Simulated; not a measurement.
ZnAu:
```cif
data_AuZn
_chemical_formula_sum 'Au1 Zn1'
_space_group_name_H-M_alt 'P 1'
_space_group_IT_number 1
_cell_length_a 3.12860
_cell_length_b 3.12860
_cell_length_c 3.12860
_cell_angle_alpha 90.000
_cell_angle_beta 90.000
_cell_angle_gamma 90.000
loop_
_space_group_symop_operation_xyz
  'x, y, z'
loop_
_atom_site_label
_atom_site_type_symbol
_atom_site_fract_x
_atom_site_fract_y
_atom_site_fract_z
_atom_site_occupancy
Au1 Au 0.00000 0.00000 0.00000 1
Zn1 Zn 0.50000 0.50000 0.50000 1
```

Relaxed with PBEsol.

### Question
Decompose the optical modes at the zone centre into irreducible representations, and say which are infrared and Raman allowed.

### Answer
Point group m-3m: Γ_opt = T1u. Infrared: T1u. Raman: none.

### Question
Assign frequencies (DFPT, the unnamed program at the PBEsol level (PAW)).

### Answer
T1u 144 cm⁻¹.

Space group Pm-3m (CsCl type). The cell was relaxed with PBEsol under the symmetry of its start; of distortions, only those at the zone centre were tested. As this level gives no gap, phonon frequencies hold no LO–TO term and depend on the k-mesh and smearing (Fermi–Dirac, 0.1 eV here). Spin–orbit coupling is left out wherever it is not named.

Potentials: the later of the program's two PAW sets.
